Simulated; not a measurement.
Relaxed MoP (WC type, space group P-6m2):

```yaml
crystal:
  lattice:
    - [6.48160, 0.00000, 0.00000]
    - [-1.62040, 2.80662, 0.00000]
    - [3.24080, 0.00000, 3.19537]
  atoms:
    - { symbol: Mo, position: [0.00000, 0.00000, 0.00000] }
    - { symbol: Mo, position: [0.50000, 0.00000, 0.00000] }
    - { symbol: P, position: [0.08333, 0.33333, 0.50000] }
    - { symbol: P, position: [0.58333, 0.33333, 0.50000] }
```

The atoms are displaced by Q × the pattern below (from a DFPT mode at L = (0.5, 0.0, 0.5), largest move 1; Q in Å), at fixed cell. (q is in reciprocal vectors of the primitive cell; the cell shown is doubled to hold the pattern.)

```csv
atom,x,y,z
Mo1,-0.866,-0.500,0.000
Mo2,0.866,0.500,0.000
P3,0.000,0.000,-0.734
P4,0.000,0.000,0.734
```

These are PBE (plane waves to 420 eV, PAW, scalar-relativistic) values and carry that method's errors. k mesh 16×16×16 (Γ-centred), Fermi-Dirac smearing 0.05 eV. Energies are smeared free energies. With partly filled bands, energies and forces of such displacements shift with the k mesh and the smearing. MoP is run without spin polarisation. MoP was relaxed with its symmetry unable to fall. ΔE is measured from the undisplaced structure.

```
Q (Å)   ΔE (eV/cell)
------  ------------
-0.180         0.416
-0.120         0.182
-0.060         0.045
0.000          0.000
0.060          0.045
0.120          0.182
0.180          0.416
```

**Question.** Which DFPT wavenumber at L = (0.5, 0.0, 0.5) belongs to this mode?
A) 170 cm⁻¹
B) 385 cm⁻¹
C) 211 cm⁻¹
D) 238 cm⁻¹

**Answer.** A, 170 cm⁻¹. The curvature of the scan gives 172 cm⁻¹

(For displaced atoms, the force is minus the slope of the energy, and its curvature is a force constant, which sets phonon frequencies.)
